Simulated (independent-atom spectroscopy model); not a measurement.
Simulated ion backscattering from a thin film (Rutherford cross sections with L'Ecuyer screening, mean atomic weights, no energy loss or resonances); ideal resolution, and atoms about as light as the ion give no peak. Conditions: 3 MeV ⁷Li ions, scattering angle 150°.

Q: Which composition gives this spectrum?

| energy (keV) | relative intensity |
| --- | --- |
| 243 | 1.3 |
| 2233 | 11.7 |
| 2484 | 100.0 |

In this model the signal per atom, relative to the largest, is 0.00535 for the peak at 243, 0.467 for the peak at 2233, 1.00 for the peak at 2484.

A. LaY₂C₆
B. La₂YC₆
C. La₄YC₁₀
D. LaYC₃

A: C. Assignments: 243 C, 2233 Y, 2484 La. Intensity over signal per atom gives C 1.3/0.00535 ≈ 250, Y 11.7/0.467 ≈ 25, La 100.0/1.00 ≈ 100, in the ratio 10 : 1 : 4.
